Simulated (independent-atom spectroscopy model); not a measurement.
## Angle-resolved photoemission from 3.6 nm Ag on GaN

Simulated: angle-resolved photoelectron peak ratio of a uniform film on a substrate, with effective attenuation lengths from TPP-2M inelastic mean free paths (nominal band gaps) corrected for elastic scattering by the single-scattering albedo, Dirac-Hartree-Slater cross sections, magic-angle geometry in the dipole approximation. Angles are from the surface normal. Film Ag (9.33 g/cm³) on GaN (6.15 g/cm³), photon energy 9251.7 eV, peaks Ag 2p3/2 (film) and Ga 2s (substrate).

Attenuation lengths: 5.72 nm for the film peak in the film, 7.46 nm for the substrate peak in the film and 9.61 nm in the substrate.

The ratio is R = R∞·[1 − exp(−d/(L_f cos θ))]/exp(−d/(L_s cos θ)), with L_f and L_s the first two lengths and R∞ = 2.938 the ratio of the bulk signals, which holds the third.

| emission angle (°) | film/substrate ratio |
| --- | --- |
| 0 | 2.22 |
| 10 | 2.27 |
| 20 | 2.40 |
| 30 | 2.65 |
| 40 | 3.09 |
| 45 | 3.43 |
| 50 | 3.89 |
| 55 | 4.54 |
